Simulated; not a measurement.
A comparison from first-principles data. The energy that a pulse needs to warm a small volume, and the thermal time constant, scale with heat capacity per volume.

sapphire serves as the reference. A cube of 10 nm edge is warmed by 100 K from 300 K, with the heat capacity held at its 300 K value. All rows have a gap.

Methods, by column: C_V, highest phonon, zero-point energy, vibrational entropy: LDA, harmonic phonons over the whole zone; volume per atom: LDA, relaxed cell.

Runs started from generated or typed cells of the structure named: SnO2; sapphire. Whether these are the forms stable at ambient conditions was not checked: CdI2 (P-3m1, hP15). No claim is made that these are known or stable phases: LiNbO3 (R-3, hR10). Over 15 meV/atom above the lowest phase of their formula at hand: LiNbO3 (R-3, hR10) (31 meV/atom, r²SCAN). Spin–orbit coupling is left out unless named. LDA has no dispersion term, so the spacing of layers, chains or molecules in CdI2 (P-3m1, hP15) can be off by several percent.

Definitions used: share of the Dulong–Petit value = C_V/24.94; C per volume = C_V/(0.6022 V); energy = C per volume × edge³ × ΔT, with 1 nm³ = 10⁻²¹ cm³.

| crystal | C_V at 300 K (J/(K·mol of atoms)) | V (Å³/atom) | highest phonon (cm⁻¹) | zero-point energy (meV/atom) | vibrational entropy at 300 K (J/(K·mol of atoms)) | share of 3R (%) | C per volume (J/(K·cm³)) | energy (fJ) |
|---|---|---|---|---|---|---|---|---|
| CdIn2O4 (spinel) | 20.2 | 13.42 | 601 | 58 | 22.5 | 81 | 2.500 | 0.25 |
| LiNbO3 (R-3, hR10) | 18.8 | 10.59 | 820 | 70 | 18.1 | [?] | [?] | [?] |
| ZnSnO3 (R3c) | 19.4 | 10.93 | 695 | 64 | 20.1 | [?] | [?] | [?] |
| SnO2 (rutile) | 18.6 | 11.86 | 759 | 70 | 18.3 | 75 | 2.604 | 0.26 |
| CdI2 (P-3m1, hP15) | 24.6 | 33.31 | 150 | 15 | 51.4 | 99 | 1.226 | 0.12 |
| sapphire (α-Al2O3), reference | 15.8 | 8.32 | 898 | 93 | 10.3 | 63 | 3.154 | 0.32 |

Fill in the missing entries.


- LiNbO3 (R-3, hR10): share of 3R: 100 × 18.8/24.94 = 75 %; heat capacity per volume: 18.8/(0.6022 × 10.59) = 2.948 J/(K·cm³); energy: 2.948 × 10³ × 100 × 10⁻⁶ = 0.29 fJ.
- ZnSnO3: share of 3R: 100 × 19.4/24.94 = 78 %; heat capacity per volume: 19.4/(0.6022 × 10.93) = 2.947 J/(K·cm³); energy: 2.947 × 10³ × 100 × 10⁻⁶ = 0.29 fJ.

By heat capacity per volume (lowest first): CdI2 (P-3m1, hP15) (1.226 ± 0.066), CdIn2O4 (2.500 ± 0.13) ≈ SnO2 (2.604 ± 0.14), ZnSnO3 (2.947 ± 0.16) ≈ LiNbO3 (R-3, hR10) (2.948 ± 0.16) ≈ sapphire (3.154 ± 0.17). The ± follows from allowances picked for this note (C_V 2 %, volume per atom 4 %, 3 % for the model), carried to first order and added in quadrature; ≈ joins neighbours closer than their two ± added in quadrature. 3 of the 5 others clearly beat the reference on this figure.

Constant-volume harmonic values; C_P is higher, by little in stiff crystals and by several percent in soft ones. Where several phases of a formula are at hand, those over 0.1 eV/atom above the lowest were not drawn (by r²SCAN where it compared them, else by the largest value; a layered or molecular lowest phase counts only with a dispersion term); other phases could lie lower still. The rows are a sample and no shortlist: familiar crystals first, some related and some not, whatever their agreement with measurement; tables with many equal figures were not kept. Limits of the draw: crystals with a gap; no unfamiliar magnets, and cubic perovskites only if shown or known to be stable. As a rule kept out of such tables: 4f compounds, open-shell compounds run without a Hubbard term, cells found unstable in the tests at hand, cells close to a higher symmetry, and runs set to a pressure or over 12 % in volume from the crystal's fullest run.
